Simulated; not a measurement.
HfO2 (space group Pnma)

```xyz
12
Lattice="5.4855 0.0000 0.0000 0.0000 3.2558 0.0000 0.0000 0.0000 6.3968" Properties=species:S:1:pos:R:3 pbc="T T T"
Hf     4.1379     0.8139     0.7249
Hf     1.3476     2.4418     5.6719
Hf     4.0904     2.4418     3.9233
Hf     1.3952     0.8139     2.4735
O      5.3482     2.4418     2.1656
O      0.1374     0.8139     4.2312
O      2.8801     0.8139     5.3640
O      2.6054     2.4418     1.0328
O      4.7137     2.4418     5.9271
O      0.7718     0.8139     0.4697
O      3.5146     0.8139     2.7287
O      1.9710     2.4418     3.6681
```

A phonon eigenvector at Γ is frozen into this cell: atom i moves by Q times the vector below, so Q is the largest atomic displacement, in Å. The cell is held.

| atom | x | y | z |
|---|---|---|---|
| Hf1 | -0.180 | 0.000 | 0.093 |
| Hf2 | -0.180 | 0.000 | 0.093 |
| Hf3 | 0.180 | 0.000 | 0.093 |
| Hf4 | 0.180 | 0.000 | 0.093 |
| O5 | -0.548 | 0.000 | -0.837 |
| O6 | -0.548 | 0.000 | -0.837 |
| O7 | 0.548 | 0.000 | -0.837 |
| O8 | 0.548 | 0.000 | -0.837 |
| O9 | 0.468 | 0.000 | -0.201 |
| O10 | 0.468 | 0.000 | -0.201 |
| O11 | -0.468 | 0.000 | -0.201 |
| O12 | -0.468 | 0.000 | -0.201 |

These are LDA (plane waves to 420 eV, PAW, scalar-relativistic) values and carry that method's errors. k mesh 5×8×4 (Γ-centred), Fermi-Dirac smearing 0.05 eV. The energy includes the smearing's −TS. HfO2 is run without spin polarisation. HfO2 was relaxed with its symmetry unable to fall. Spin-orbit coupling is left out, though Hf is heavy. This structure of HfO2 comes from the Materials Project and wasn't matched to a measured cell, so whether it has been observed is unchecked; the measured ambient cells at hand have space group No. 14 or 225. ΔE is measured from the undisplaced structure.

```csv
Q (Å),ΔE (meV/cell)
-0.1000,157.9
-0.0833,109.4
-0.0667,69.9
-0.0500,withheld
-0.0333,17.4
-0.0167,4.4
0.0000,0.0
0.0167,4.4
0.0333,17.4
0.0500,withheld
0.0667,69.9
0.0833,109.4
0.1000,157.9
```

**Question.** Fit an even polynomial form (powers 2, 4) to the given rows and predict ΔE at Q = -0.0500.

**Answer.** Least squares on the 11 given rows: ΔE = (15670)·Q² + (11800)·Q⁴, in meV/cell with Q in Å; root-mean-square residual 0.05 meV/cell. At -0.0500 the fit gives 39.2 meV/cell; the calculation gives 39.3 meV/cell, so the interpolation is off by -0.1 (-0.3 %). The quadratic term alone would give 39.2 meV/cell.

(For displaced atoms, the force is minus the slope of the energy, and its curvature is a force constant, which sets phonon frequencies.)
